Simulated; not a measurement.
HCl:
```
CELL_PARAMETERS angstrom
      3.58914    -2.70803     0.00000
      3.58914     2.70803     0.00000
      0.00000     0.00000     5.21830
ATOMIC_POSITIONS crystal
  H  0.05396 0.94604 0.82145
  H  0.94604 0.05396 0.32145
  Cl 0.21770 0.78230 0.00855
  Cl 0.78230 0.21770 0.50855
```

Relaxed with PBE. Special points in fractions of this cell's reciprocal vectors: Γ (0.000, 0.000, 0.000); Y (0.500, 0.500, 0.000); F0 (0.392, 0.608, 0.000); Δ0 (-0.392, 0.392, 0.000); Z (0.000, 0.000, 0.500); B0 (-0.392, 0.392, 0.500); G0 (0.392, 0.608, 0.500); T (0.500, 0.500, 0.500); S (0.000, 0.500, 0.000); R (0.000, 0.500, 0.500).

Q: List the band energies nearest the valence-band maximum at these points for PBE (plane waves, PAW).

A: In eV from the valence-band maximum; about four levels below and three above (degenerate sets whole), none deeper than 8.9 eV; points with the same levels are listed once.

```csv
k,below,above
Γ,-0.27 -0.27 -0.07 -0.05,5.97 7.46 8.64
Y,-0.91 -0.43 -0.32 -0.01,6.99 7.23 8.64
F0,-0.83 -0.52 -0.37 -0.01,7.34 7.49 8.78
Z,-0.44 -0.44 -0.05 -0.05,7.99 7.99 8.65 8.65
B0,-0.44 -0.44 -0.40 -0.40,7.76 7.76 10.03 10.03
T,-0.48 -0.48 -0.48 -0.48,8.01 8.01 9.99 9.99
S,-0.73 -0.47 -0.28 -0.11,7.93 7.94 9.26
R,-0.39 -0.39 -0.13 -0.13,7.37 7.37 9.43 9.43
```

Space group Cmc2_1. The workflow started from an entry of the Crystallography Open Database (COD), which files this formula under 3 space groups. The cell was relaxed with PBE under the symmetry of its start; whether a distortion lowers the energy is not shown. The substance is a gas or liquid at ambient conditions. The volume moved by 28 % from the start of the relaxation. A crystal of weakly bound molecules computed without a dispersion correction: the cell and the soft elastic constants depend strongly on that.

Potentials: the later of the program's two PAW sets.
